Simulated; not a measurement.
## How far is this In6Te from the hull?

The calculation used DFT PBE, scalar-relativistic, plane waves, PAW. All cells share a 420 eV cutoff and Γ-centred k meshes spaced at most about 0.3 Å⁻¹ (about 0.25 or finer for metals, 2π included). No spin polarisation.

Energies over the elements count from the elements' standard structures at the same level, with no fitted energy shifts.

All energies are static (0 K, no zero-point motion). Spin–orbit coupling, which can matter for Te, is left out. The reference form of Te is held partly by dispersion forces, which this level lacks.

The competitors are the elements and 6 reference phases of this chemical system (from databases or known types: In2Te3, In2Te5, In3Te4, In4Te3, In7Te10, InTe), relaxed at the same level; other known phases may be missing.

The candidate was reached from: LiC6 type (P6/mmm).

```xyz
7
Lattice="9.3042 0.0000 0.0000 -4.6521 8.0577 0.0000 0.0000 0.0000 3.2065" Properties=species:S:1:pos:R:3 pbc="T T T"
In   -1.5571    2.6970    1.6032
In    3.0950    5.3606    1.6032
In    3.1143    0.0000    1.6032
In   -3.0950    5.3606    1.6032
In    1.5571    2.6970    1.6032
In    6.1899    0.0000    1.6032
Te    0.0000    0.0000    0.0000
```

**Question.** Is it stable, and against what?

**Answer.** Not stable. Its formation energy is 0.134 eV/atom. The lowest competing mixture at this composition is this:

| phase | space group | source | share of atoms | ΔE_f (eV/atom) |
| --- | --- | --- | --- | --- |
| In | - | element | 0.6667 | -0.0017 |
| In4Te3 | Pnnm (No. 58) | Materials Project | 0.3333 | -0.286 |

The lowest database cell of In (-0.0017) lies slightly below the reference, hence the non-zero entry.

The mixture lies at -0.096 eV/atom, and the candidate lies 0.23 eV/atom above it. The candidate matches no cell in the subsets of the Crystallography Open Database and the Materials Project at hand. A phase this far over the hull is unlikely to be made.
